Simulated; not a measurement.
The computed numbers are results of PBEsol, scalar-relativistic (no spin polarisation) in a plane-wave PAW code at 600 eV, 8×8×6 k-mesh, Gaussian smearing of 0.05 eV; PAW files: the program's generated set soft_2.

A crystal of composition XO, relaxed at this level of theory, gives this pattern between 10° and 80°.

Cu Kα1 powder pattern (kinematic, no thermal factors).
```json
{"2θ (°)": "14.11", "relative intensity": "21"}
{"2θ (°)": "25.14", "relative intensity": "100"}
{"2θ (°)": "28.43", "relative intensity": "10"}
{"2θ (°)": "29.45", "relative intensity": "33"}
{"2θ (°)": "32.79", "relative intensity": "4"}
{"2θ (°)": "35.44", "relative intensity": "21"}
{"2θ (°)": "41.40", "relative intensity": "22"}
{"2θ (°)": "42.13", "relative intensity": "17"}
{"2θ (°)": "43.23", "relative intensity": "5"}
{"2θ (°)": "44.65", "relative intensity": "5"}
{"2θ (°)": "48.40", "relative intensity": "5"}
{"2θ (°)": "49.70", "relative intensity": "33"}
{"2θ (°)": "51.61", "relative intensity": "8"}
{"2θ (°)": "53.17", "relative intensity": "14"}
{"2θ (°)": "56.19", "relative intensity": "12"}
{"2θ (°)": "61.10", "relative intensity": "6"}
{"2θ (°)": "61.95", "relative intensity": "7"}
{"2θ (°)": "63.06", "relative intensity": "2"}
{"2θ (°)": "63.07", "relative intensity": "9"}
{"2θ (°)": "66.07", "relative intensity": "4"}
{"2θ (°)": "67.14", "relative intensity": "7"}
{"2θ (°)": "68.74", "relative intensity": "4"}
{"2θ (°)": "69.27", "relative intensity": "7"}
{"2θ (°)": "71.10", "relative intensity": "1"}
{"2θ (°)": "72.66", "relative intensity": "3"}
{"2θ (°)": "75.76", "relative intensity": "2"}
{"2θ (°)": "76.50", "relative intensity": "7"}
{"2θ (°)": "77.77", "relative intensity": "4"}
{"2θ (°)": "78.79", "relative intensity": "10"}
```

Question: Which lattice and cell does the pattern come from?

Answer: Tetragonal, space group P4/nmm (No. 129), a = 4.286 Å, b = 4.286 Å, c = 6.273 Å, α = 90.00°, β = 90.00°, γ = 90.00°. The line positions fix the lattice at most, not the space group, and lines under 1 % of the strongest aren't listed; this is the group of the computed cell.

A compound XO has these computed properties.

| Item | Value |
| --- | --- |
| Band gap | zero (metallic) |
| Density of states at the Fermi level | 0.65 states/(eV·atom) |
| f electrons (orthogonalised atomic orbitals) | X 0.47 |
| Formation energy from the elements (0 K, uncorrected) | -2.79 eV/atom |

Sites: X on 2c, O on 2a.

Question: Which element is X?
A. Fr
B. Pa
C. Th
D. Ac

Answer: D. X is Ac, so the compound is AcO.

The start was a prototype's sites filled with these elements, not a measured cell.

Spin–orbit coupling, which matters for such heavy elements, is left out.

Cost: the PBEsol single point behind this (4 atoms in its input) took 25 s of wall time on 4 threads of Intel Xeon Platinum 8488C (Sapphire Rapids), with a peak memory of 1.2 GiB. Command: `dft run input.yaml --threads 4 --pin off --max-ram 4096MiB --backend cpu --events-out ev --progress --plain --runs-dir out`. The host was shared, so the time is rough. The program was a development build.
